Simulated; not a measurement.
HfO₂ (rutile)

```
CELL_PARAMETERS angstrom
      4.83011     0.00000     0.00000
      0.00000     4.83011     0.00000
      0.00000     0.00000     3.20974
ATOMIC_POSITIONS crystal
  Hf 0.00000 0.00000 0.00000
  Hf 0.50000 0.50000 0.50000
  O  0.19497 0.80503 0.50000
  O  0.80503 0.19497 0.50000
  O  0.69497 0.69497 0.00000
  O  0.30503 0.30503 0.00000
```

The relaxed cell is deformed in two ways at once: its volume V is scaled, and at that volume it is stretched along z (the c axis of the conventional cell) so that c/a changes. Fractional atomic positions are held.

The numbers are results of PBEsol (plane waves to 420 eV, PAW, scalar-relativistic), not measurements. k mesh 7×7×10 (Γ-centred), Fermi-Dirac smearing 0.05 eV. E stands for the smeared free energy. As the atoms are clamped, bonds stretch with the cell, which overstates energies and stresses. HfO2 is run without spin polarisation. HfO2 was relaxed with its symmetry unable to fall. Spin-orbit coupling is left out, though Hf is heavy. This structure of HfO2 comes from the Materials Project and wasn't matched to a measured cell, so whether it has been observed is unchecked; the measured ambient cells at hand have space group No. 14 or 225. ΔE is measured from the relaxed starting cell.

| ΔE (kJ/mol of atoms) | V/V₀ = 0.960 | V/V₀ = 0.973 | V/V₀ = 0.987 | V/V₀ = 1.000 | V/V₀ = 1.013 | V/V₀ = 1.027 | V/V₀ = 1.040 |
|---|---|---|---|---|---|---|---|
| (c/a)/(c/a)₀ = 0.960 | 3.36 | 2.30 | 1.60 | 1.24 | 1.20 | 1.45 | 1.97 |
| (c/a)/(c/a)₀ = 0.973 | 2.42 | 1.45 | ___ | 0.54 | ___ | 0.88 | 1.47 |
| (c/a)/(c/a)₀ = 0.987 | 1.80 | 0.90 | 0.35 | 0.13 | 0.22 | ___ | 1.25 |
| (c/a)/(c/a)₀ = 1.000 | 1.48 | 0.65 | 0.16 | 0.00 | 0.15 | ___ | 1.29 |
| (c/a)/(c/a)₀ = 1.013 | 1.44 | 0.66 | 0.23 | 0.13 | 0.33 | ___ | 1.56 |
| (c/a)/(c/a)₀ = 1.027 | 1.66 | 0.93 | ___ | 0.50 | 0.75 | 1.28 | 2.06 |
| (c/a)/(c/a)₀ = 1.040 | 2.13 | 1.45 | 1.12 | 1.10 | 1.39 | 1.95 | 2.78 |

Problem. Some entries are withheld; supply them.

Solution. 
- (c/a)/(c/a)₀ = 0.973, V/V₀ = 0.987: 0.83
- (c/a)/(c/a)₀ = 0.973, V/V₀ = 1.013: 0.57
- (c/a)/(c/a)₀ = 0.987, V/V₀ = 1.027: 0.60
- (c/a)/(c/a)₀ = 1.000, V/V₀ = 1.027: 0.59
- (c/a)/(c/a)₀ = 1.013, V/V₀ = 1.027: 0.81
- (c/a)/(c/a)₀ = 1.027, V/V₀ = 0.987: 0.56

(Under strain, the slope of the energy per volume gives the stress and its curvature an elastic modulus.)
